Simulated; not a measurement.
# Data sheet: ZrS (DFT)

ZrS:
```yaml
crystal:
  lattice:
    - [0.00000, 2.61214, 2.61214]
    - [2.61214, 0.00000, 2.61214]
    - [2.61214, 2.61214, 0.00000]
  atoms:
    - { symbol: Zr, position: [0.00000, 0.00000, 0.00000] }
    - { symbol: S, position: [0.50000, 0.50000, 0.50000] }
```

Space group Fm-3m (No. 225), rock salt; conventional cell a = b = c = 5.224 Å, α = β = γ = 90.00°.

Method: r²SCAN in a plane-wave PAW code. Structure relaxed to zero pressure with the same functional. Other levels are named where they apply.

**Cell and energy**

* **Volume per atom**: 17.82 Å³
* **Density**: 5.74 g/cm³
* **Formation energy from the elements (no fitted shifts)**: -1567 meV/atom

**Electronic structure**

Electronic character: metallic (no gap)
Density of states at the Fermi level: 0.62 states/eV per atom (mean over ±0.08 eV)
Gap with spin–orbit coupling: none (metallic)

**Mechanics**

Bulk modulus (Birch–Murnaghan fit): 140 GPa
Pressure derivative B′: 4.4
Elastic constants (relaxed ions, GPa): C11 = 329, C12 = 45.7, C44 = 29.4
Mechanical stability: stable (all eigenvalues of C positive)
Hill bulk and shear moduli: 140 and 58.6 GPa
Young's modulus: 154 GPa
Poisson's ratio: 0.32
Debye temperature from the elastic constants: 408 K

**Phonons**

- Highest zone-centre frequency = 244 cm⁻¹
- Zone-centre stability = no imaginary mode at Γ

**Charges**

* **Bader charges**: Zr +1.68, S -1.68 e

The workflow started from an entry of the Crystallography Open Database (COD), which files this formula under 2 space groups. Whether it is the stable phase at ambient conditions was not checked. The cell was relaxed with r²SCAN under the symmetry of its start. The run is not spin-polarised. As this level gives no gap, shear constants depend on the k-mesh and smearing (Fermi–Dirac, 0.1 eV here). As this level gives no gap, phonon frequencies hold no LO–TO term and depend on the k-mesh and smearing (Fermi–Dirac, 0.1 eV here). The references are the lowest solids computed at this level, not always the standard phases. Spin–orbit coupling is left out wherever it is not named.

Potentials: the later of the program's two PAW sets.
